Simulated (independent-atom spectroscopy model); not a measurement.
Ion backscattering of RbVBr₃

Material: RbVBr₃, density 4.186 g/cm³ (from a cell in the Crystallography Open Database). Simulated ion backscattering from a thin film (Rutherford cross sections with L'Ecuyer screening, mean atomic weights, no energy loss or resonances); ideal resolution, and atoms about as light as the ion give no peak.

Conditions: 2 MeV ⁴He ions, scattering angle 150°.

```csv
energy (keV),assignment,relative intensity,kinematic factor,cross section (b/sr)
1491,V,14.3,0.7454,0.776
1659,Br,100.0,0.8293,1.80
1679,Rb,37.3,0.8395,2.02
```

Q: How do the shares of the listed intensity compare with the atomic fractions?

A: Br: 66.0 % of the intensity, 60.0 % of the atoms; Rb: 24.6 % of the intensity, 20.0 % of the atoms; V: 9.5 % of the intensity, 20.0 % of the atoms. The Rutherford cross section grows roughly as Z².
